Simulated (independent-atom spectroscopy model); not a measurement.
Calculated: specular X-ray reflectivity by Parratt recursion with Névot-Croce roughness and Henke factors; no beam divergence or background; θ is the grazing angle of incidence, not 2θ. Photon energy 8047.8 eV (λ = 1.5406 Å).

**Question.** A film of SnO₂ lies on Al₂O₃ (density 3.95 g/cm³, roughness 0.66 nm). What thickness, density and surface roughness give this curve?

(θ (°), log₁₀ R): (0.100, -0.02), (0.150, -0.04), (0.200, -0.05), (0.250, -0.08), (0.300, -0.24), (0.350, -0.49), (0.400, -0.83), (0.450, -1.28), (0.500, -1.81), (0.550, -2.21), (0.600, -2.23), (0.650, -2.20), (0.700, -2.26), (0.750, -2.43), (0.800, -2.69), (0.850, -3.02), (0.900, -3.31), (0.950, -3.36), (1.000, -3.29), (1.050, -3.27), (1.100, -3.33), (1.150, -3.48), (1.200, -3.71), (1.250, -3.99), (1.300, -4.21), (1.350, -4.24), (1.400, -4.18), (1.450, -4.16), (1.500, -4.21), (1.550, -4.34), (1.600, -4.54), (1.650, -4.79), (1.700, -4.99), (1.750, -5.05), (1.800, -5.01), (1.850, -5.00), (1.900, -5.04), (1.950, -5.16), (2.000, -5.34), (2.050, -5.56)

**Answer.** The curve was made with thickness 10.6 nm, density 6.24 g/cm³ and roughness 0.57 nm. In a fit the fringe spacing fixes the thickness, the fringe contrast, and the critical angle where the film's is the higher one, the density, and the decay at high angle the roughness. Three successive clear minima on this grid, from 0.95° to 1.75°, give λ/(2Δsin θ) ≈ 11 nm without a refraction correction.
